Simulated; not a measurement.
ZnO:
```
ZnO
1.0
    0.00000     2.13251     2.13251
    2.13251     0.00000     2.13251
    2.13251     2.13251     0.00000
Zn O
1 1
Direct
  0.50000   0.50000   0.50000
  0.00000   0.00000   0.00000
```

Relaxed with PBEsol. Special points in fractions of this cell's reciprocal vectors: Γ (0.000, 0.000, 0.000); X (0.500, 0.000, 0.500); U (0.625, 0.250, 0.625); K (0.375, 0.375, 0.750); L (0.500, 0.500, 0.500); W (0.500, 0.250, 0.750).

Question: List the band energies nearest the valence-band maximum at these points for PBEsol (plane waves, PAW).

Answer: In eV from the valence-band maximum; about four levels below and three above (degenerate sets whole), none deeper than 8.9 eV; … stands for higher levels left out; points with the same levels are listed once.

```csv
k,below,above
Γ,-4.70 -4.70 -1.44 -1.44 -1.44,…
X,-4.36 -4.36 -4.03 -2.90 -2.90,…
U,-4.43 -3.73 -3.16 -1.49,…
L,-4.48 -4.48 -3.66 0.00 0.00,…
W,-4.14 -3.49 -3.49 -2.17,…
```

Space group Fm-3m (rock salt). This is a known high-pressure phase of the composition, computed here at zero pressure and temperature. The cell was relaxed with PBEsol under the symmetry of its start; phonons on a q-mesh show no instability.

Potentials: the earlier of the program's two PAW sets. The files were generated under PBE; for other functionals the program regenerates the frozen cores, and for LDA and PBEsol the local potential too.
